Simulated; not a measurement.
Question: Monolayer Ta2F2N (M2XT2 MXene (hcp sites)-type, P-3m1 in the vacuum cell, 5 atoms) is relaxed with PBE in a plane-wave PAW code. What in-plane lattice and thickness result?

Answer: a = 2.956 Å; 5.71 Å between the outermost nuclei.

Electronic character: metallic. Work function: 3.93 eV. Gap with spin–orbit coupling: none. Highest zone-centre frequency: 580 cm⁻¹. Dynamical stability at Γ: no clearly imaginary mode.

The layer was typed in or built on a layer type; whether it exists free-standing was not checked. The PBE relaxation kept the symmetry of its start. The workflow began spin-polarised and lost its moments. As this level gives no gap, phonon frequencies hold no LO–TO term and depend on the k-mesh and smearing (Fermi–Dirac, 0.1 eV here). Spin–orbit coupling is left out wherever it is not named.

Potentials: the later of the program's two PAW sets.
